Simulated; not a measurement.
Hf$_{3}$N$_{4}$, in the lowest of the structures calculated here: I-43d (No. 220), cI28; a = b = c = 6.651 Å, α = β = γ = 90.00°; Hf 12a (0.000, 0.250, 0.375); N 16c (0.070, 0.070, 0.070). The numbers are results of PBEsol (plane waves to 420 eV, PAW, scalar-relativistic), not measurements. Element references, the lowest calculated here: Hf (P6₃/mmc), N (Pa-3); gases are represented by their molecular solids.

Total energies (eV/atom, σ → 0; comparable only within this code, potentials and settings):

| phase | E (eV/atom) |
|---|---|
| Hf3N4 (I-43d) | -6902.851 |
| Hf (P6₃/mmc) | -15598.026 |
| N (Pa-3) | -378.482 |
| HfN (Fm-3m) | -7990.124 |

Q: What is the formation energy of this I-43d form of Hf3N4 from the elements?

A: E_f = -6902.851 − [3 × (-15598.026) + 4 × (-378.482)] / 7 = -1.71 eV/atom (-11.9 eV per formula unit).

Q: Is it stable against the other phases calculated?

A: Yes: the most favourable decomposition, Hf3N4 → 3 HfN + N (N Pa-3, HfN Fm-3m), costs 0.10 eV/atom.

Q: Over what range of chemical potentials is Hf3N4 stable among the phases calculated here? Give the corners of its window as Δμ = μ − μ(element).

A: 
```csv
in equilibrium with,Δμ(Hf) (eV),Δμ(N) (eV)
N,-4.0,0.0
HfN,-3.0,-0.7
```

At every corner Σ nΔμ equals the formation energy, about -11.9 eV per formula unit; the corners carry the error of several atoms' energies, a few 0.01 eV.

Hull of the energies calculated here, no anion corrections, zero temperature, no zero-point energy; an uncalculated phase could lie lower. Values are rounded to 0.01 eV/atom. Spin-orbit coupling is missing from these energies, which matters for elements this heavy. The compounds carry no spin polarisation.
